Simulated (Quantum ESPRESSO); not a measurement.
## Quadrupole interaction in NaBH4 (changed cell)

```yaml
crystal:
  lattice:
    - [0.00000, 3.07951, 2.98894]
    - [2.98894, 0.00000, 2.98894]
    - [2.98894, 3.07951, 0.00000]
  atoms:
    - { symbol: Na, position: [0.00000, 0.00000, 0.00000] }
    - { symbol: B, position: [0.50000, 0.50000, 0.50000] }
    - { symbol: H, position: [0.61513, 0.14945, 0.61513] }
    - { symbol: H, position: [0.61513, 0.62030, 0.61513] }
    - { symbol: H, position: [0.14945, 0.61513, 0.62030] }
    - { symbol: H, position: [0.62030, 0.61513, 0.14945] }
```
The cell was made here from a computed Materials Project entry: strained by +2 % along the cube axis and by -1 % across it, atoms relaxed (PBE without dispersion, pw.x of a modified build of Quantum ESPRESSO, symmetry kept). The parent is NaBH4 in F-43m; whether this form has been observed was not checked. Stability against distortions was not tested.

Computed: field gradients by a PBE PAW density (pw.x of Quantum ESPRESSO, JTH datasets) with the all-electron reconstruction of Petrilli and co-workers, 30 Ha, k-mesh 7×7×7 through Γ.

```tsv
site	site symmetry	Vzz (a.u.)	η_Q	∣C_Q∣ (MHz)
Na (atom 1)	-4m2	0.023	0.00	0.57 (²³Na)
B (atom 2)	-4m2	under 0.02	–	under 0.19 (¹¹B)
H (atoms 3, 4, 5, 6)	m	0.179	0.01	0.12 (²H)
```

Quadrupole moments taken as inputs (sizes, barn, from the tables of PySCF and pymatgen): ²³Na 0.104, ¹¹B 0.0406, ²H 0.00286.

Principal values are ordered |Vxx| ≤ |Vyy| ≤ |Vzz|, η = (Vxx − Vyy)/Vzz, and C_Q = eQVzz/h is given by its size. Cores are frozen. Against all-electron runs on small test molecules, this scheme's |Vzz| missed by −3 to +1 % on H. Na had no test against all-electron runs. The structure is static (0 K, no zero-point motion).
